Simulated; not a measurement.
Relaxed hypothetical SiO$_{2}$ (CdI2 type):

```
SiO2
1.0
    2.67011     0.00000     0.00000
   -1.33506     2.31239     0.00000
    0.00000     0.00000     4.50843
Si O
1 2
Direct
  0.00000   0.00000   0.00000
  0.66667   0.33333   0.20218
  0.33333   0.66667   0.79782
```

Scan: atom 2 (O, nearest neighbour Si at 1.791 Å; its periodic images, 2.7 Å or more away, move with it) is displaced along Cartesian [111], direction (0.577, 0.577, 0.577) in Cartesian axes, by s. The other atoms stay.

Calculation: PBEsol-D3(BJ) (plane waves to 420 eV, PAW, scalar-relativistic). k mesh 11×11×6 (Γ-centred), Fermi-Dirac smearing 0.05 eV. The energy includes the smearing's −TS. SiO2 was placed on the CdI2 prototype; in this space group it isn't among the measured cells at hand, so it is a hypothetical phase, unless it forms under other conditions; the measured ambient cells at hand have space group No. 92 or 136 or 152 or 180. SiO2 was relaxed with its symmetry unable to fall. The zero of ΔE is the undisplaced structure.

```json
[
 {"s (Å)": "-0.180", "ΔE (meV/cell)": "364"},
 {"s (Å)": "-0.144", "ΔE (meV/cell)": "220"},
 {"s (Å)": "-0.108", "ΔE (meV/cell)": "117"},
 {"s (Å)": "-0.072", "ΔE (meV/cell)": "49"},
 {"s (Å)": "-0.036", "ΔE (meV/cell)": "12"},
 {"s (Å)": "0.000", "ΔE (meV/cell)": "0"},
 {"s (Å)": "0.036", "ΔE (meV/cell)": "11"},
 {"s (Å)": "0.072", "ΔE (meV/cell)": "40"},
 {"s (Å)": "0.108", "ΔE (meV/cell)": "86"},
 {"s (Å)": "0.144", "ΔE (meV/cell)": "146"},
 {"s (Å)": "0.180", "ΔE (meV/cell)": "withheld"}
]
```

Task: Fit a polynomial form (powers 2, 3, 4) to the given rows and predict ΔE at s = 0.180.

Result: Least squares on the 10 given rows: ΔE = (8523)·s² + (-12390)·s³ + (14780)·s⁴, in meV/cell with s in Å; root-mean-square residual 0.2 meV/cell. At 0.180 the fit gives 219 meV/cell; the calculation gives 217 meV/cell, so the extrapolation is off by 2 (+0.9 %). The quadratic term alone would give 276 meV/cell.

(For displaced atoms, the force is minus the slope of the energy, and its curvature is a force constant, which sets phonon frequencies.)
